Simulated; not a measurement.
**MnInCu and its competing phases**

All numbers below come from an electronic-structure code, DFT PBE, scalar-relativistic, plane waves, PAW. Settings: cutoff 420 eV, Γ-centred meshes spaced at most about 0.3 Å⁻¹, and about 0.25 Å⁻¹ or finer for metals (2π included), Gaussian smearing. Spin is collinear in cells that carry moments; the others ran without spin or lost their moments.

The zero of energy is the elements' standard structures at the same level; no fitted shifts are applied.

All energies are static (0 K, no zero-point motion). Another magnetic order may lie lower.

The competitors are the elements and 12 reference phases of this chemical system (from databases or known types, among them In2Cu, In3Cu, In3Cu7, In7Cu10, InCu, InCu2, InCu3, Mn4Cu), relaxed at the same level; some compounds that the Crystallography Open Database lists (In4Cu9) aren't among them, so the margin is a lower bound.

The candidate was reached from: random cell.

Space group P6_3/mmc (No. 194). a = 4.473 Å, b = 4.473 Å, c = 5.583 Å, α = 90.00°, β = 90.00°, γ = 120.00°
```json
{"atom": "Mn", "site": "2a", "symmetry": "-3m.", "x": "0.0000", "y": "0.0000", "z": "0.5000"}
{"atom": "In", "site": "2d", "symmetry": "-6m2", "x": "0.3333", "y": "0.6667", "z": "0.7500"}
{"atom": "Cu", "site": "2c", "symmetry": "-6m2", "x": "0.3333", "y": "0.6667", "z": "0.2500"}
```

Problem. Where does it stand against these competitors?

Solution. Not stable. Its formation energy is 0.151 eV/atom. The lowest competing mixture at this composition is this:

```json
{"phase": "Mn", "space group": "-", "source": "element", "share of atoms": "0.3333", "ΔE_f (eV/atom)": "0.000"}
{"phase": "In", "space group": "-", "source": "element", "share of atoms": "0.1000", "ΔE_f (eV/atom)": "-0.0017"}
{"phase": "In7Cu10", "space group": "C2/m (No. 12)", "source": "Materials Project", "share of atoms": "0.5667", "ΔE_f (eV/atom)": "-0.012"}
```

The lowest database cell of In (-0.0017) lies slightly below the reference, hence the non-zero entry.

The mixture lies at -0.007 eV/atom, and the candidate lies at least 158 meV/atom above it. The candidate matches no cell in the subsets of the Crystallography Open Database and the Materials Project at hand. Whether it is a true minimum wasn't tested by phonons. It carries parallel moments up to 3.5 μB.
